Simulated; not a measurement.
According to PBE in a plane-wave PAW code, CaGaN in the tetragonal phase (P4/nmm; Ca on 2c, Ga on 2c, N on 2c) relaxes to a = 3.590 Å, c = 7.564 Å. Ca has 5 nearest neighbours from 2.41 Å (square pyramidal). Its formation energy from the elements is -0.70 eV/atom, with no fitted shifts.

Electronic character: metallic (no gap). Gap from PBE with spin–orbit coupling: none (metallic).

An equation-of-state fit gives a bulk modulus of 73.1 GPa. The highest mode at Γ lies at 689 cm^-1. Bader charges are Ca +1.42, Ga +0.27, N -1.69 e.

The workflow started from a Materials Project entry (that database holds measured and hypothetical structures alike); the Crystallography Open Database files this formula in space group No. 129, but the cells were not matched. Whether it is the stable phase at ambient conditions was not checked. Symmetry was held in the PBE relaxation; of distortions, only those at the zone centre were tested. As this level gives no gap, phonon frequencies hold no LO–TO term and depend on the k-mesh and smearing (Fermi–Dirac, 0.1 eV here). The references are the lowest solids computed at this level, not always the standard phases (solids in place of the gases). Scalar-relativistic: spin–orbit coupling is off unless named, which matters more the heavier the elements.

Potentials: the later of the program's two PAW sets.
